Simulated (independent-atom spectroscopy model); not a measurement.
Neutron scattering length density of Cs₃AlF₆

Material: Cs₃AlF₆, density 4.424 g/cm³ (from a cell in the Crystallography Open Database). Computed from tabulated neutron scattering lengths and cross sections; absorption goes as the wavelength, and magnetic scattering is left out.

Input settings:

```yaml
task: "neutron"
elements: ["Cs", "Al", "F"]
counts: [3, 1, 6]
density: 4.424   # g/cm^3
wavelength: 1.798   # A
hydrogen: "none present"
```

Wavelength 1.798 Å.

* Scattering length density: 2.65 × 10⁻⁶ Å⁻²
* Critical q: 0.0115 Å⁻¹
* Absorption coefficient: 0.431 cm⁻¹
* Incoherent coefficient: 0.00317 cm⁻¹
* N × coherent cross section (no crystal structure): 0.181 cm⁻¹
* 1/e length, absorption and incoherent: 23.0 mm
* X-ray scattering length density at Cu Kα (rₑNΣf₁, Henke): 32.1 × 10⁻⁶ Å⁻²
